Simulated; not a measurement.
The relaxed structure here is a generated cell of SiW: the first start was made by placing the elements on the sites of a structure type, and the end was not matched to a known phase here, so it may be hypothetical.

A relaxed structure of SiW. Level of theory: r2SCAN (plane waves to 500 eV, PAW, scalar-relativistic).

```
CELL_PARAMETERS angstrom
      5.33866     0.00000     0.00000
     -2.66933     4.62341     0.00000
      0.00000     0.00000     4.19759
ATOMIC_POSITIONS crystal
  W  0.50000 0.00000 0.00000
  W  0.50000 0.50000 0.00000
  W  0.00000 0.50000 0.00000
  Si 0.00000 0.00000 0.00000
  Si 0.33333 0.66667 0.50000
  Si 0.66667 0.33333 0.50000
```

Problem. Find the space group and the Wyckoff positions (tolerance 0.01 Å).

Solution. Space group P6/mmm (No. 191); a = b = 5.3387 Å, c = 4.1976 Å, α = β = 90.00°, γ = 120.00°

```json
[
 {"atom": "W", "site": "3f", "symmetry": "mmm", "x": "0.0000", "y": "0.5000", "z": "0.0000"},
 {"atom": "Si", "site": "1a", "symmetry": "6/mmm", "x": "0.0000", "y": "0.0000", "z": "0.0000"},
 {"atom": "Si", "site": "2d", "symmetry": "-6m2", "x": "0.3333", "y": "0.6667", "z": "0.5000"}
]
```

This is the AFLOW prototype AB_hP6_191_f_ad (B35, as in CoSn).

Problem. Give the shortest distances between elements (the closest pairs, up to four, under 3.6 Å).

Solution. Si–W 2.60 Å; W–W 2.67 Å; Si–Si 3.08 Å.

- Volume per atom: 17.27 Å³
- Band gap: no gap (metallic)
- Density of states at the Fermi level: about 0.51 states/eV/atom (0.05 eV Fermi–Dirac broadening, 10×10×11 k-mesh)

No spin polarisation in the result.

The run could not lose the symmetry of its start: the end is stationary, and may be a saddle point rather than a minimum.

All atoms sit on sites fixed by symmetry, so only the cell could relax.
